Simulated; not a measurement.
FeS2 in space group Pa-3 (No. 205; Fe on 4a, S on 8c) at seven volumes, the unnamed program at the PBEsol level (PAW), atoms relaxed at each in a fixed cubic cell. One row is withheld.

```tsv
V (Å³/atom)	P (GPa)	gap on the k-mesh (eV)
11.442	21.57	0.15
11.819	13.11	0.18
12.196	?	?
12.573	0.00	0.24
12.951	-5.04	0.27
13.328	-9.29	0.30
13.705	-12.85	0.33
```

Question: Fit the shown pressures and predict the withheld one.

Answer: P = (3/2)B₀(x^(7/2) − x^(5/2))[1 + (3/4)(B′ − 4)(x − 1)] with x = (V₀/V)^(2/3). Least squares on the six rows gives V₀ = 12.573 Å³/atom, B₀ = 183 GPa, B′ = 4.74. At V = 12.196, x = 1.0205 and P = 5.99 GPa. The run itself gave 5.99 GPa.

Question: Do the same for the gap.

Answer: A parabola in y = ln(V/V₀) gives E_g = 0.24 + (1.0)y + (0)y² eV; at y = -0.0304 that is 0.21 eV. The run gave 0.21 eV.

Symmetry was held in the PBEsol relaxation; of distortions, only those at the zone centre were tested. The workflow began spin-polarised and lost its moments.

Potentials: the later of the program's two PAW sets.
